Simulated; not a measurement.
## TmH2 and its competing phases

All numbers below come from DFT PBE, scalar-relativistic, plane waves, PAW, and for the lanthanide a 4f-in-core norm-conserving potential. Settings: cutoff 690 eV, Γ-centred meshes spaced at most about 0.3 Å⁻¹, and about 0.25 Å⁻¹ or finer for metals (2π included), Gaussian smearing. No spin polarisation.

Formation energies are uncorrected and refer to the elements' standard structures at the same level (H₂ as a molecule).

Temperature and zero-point effects are left out. With hydrogen, zero-point motion can shift formation energies by some tens of meV/atom.

The competitors are the elements and 2 reference phases of this chemical system (from databases or known types: TmH2, TmH3), relaxed at the same level; other known phases may be missing.

The candidate was reached from: SmCd2 type (P-3m1).

```
CELL_PARAMETERS angstrom
3.56993 0.00000 0.00000
-1.78497 3.09165 0.00000
0.00000 0.00000 3.32739
ATOMIC_POSITIONS crystal
Tm 0.00000 0.00000 0.00000
H 0.33333 0.66667 0.20577
H 0.66667 0.33333 0.79423
```

Task: Is it stable, and against what?

Result: Not the lowest form: another structure of the same formula lies lower. Its formation energy is -0.264 eV/atom. The lowest competing phase at this composition is this:

```json
{"phase": "TmH2", "space group": "Fm-3m (No. 225)", "source": "Materials Project", "share of atoms": "1.0000", "ΔE_f (eV/atom)": "-0.686"}
```

The candidate lies 0.42 eV/atom above this phase. The candidate matches no cell in the subsets of the Crystallography Open Database and the Materials Project at hand. A phase this far over the hull is unlikely to be made.

The lanthanide is trivalent by construction, without f bands, f moments or other valences. The reference runs of the other elements, and any phases without the lanthanide, used 420 eV, which shifts energies against them by under 10 meV/atom. The lanthanide's reference is the lowest of its hcp, dhcp and fcc cells.
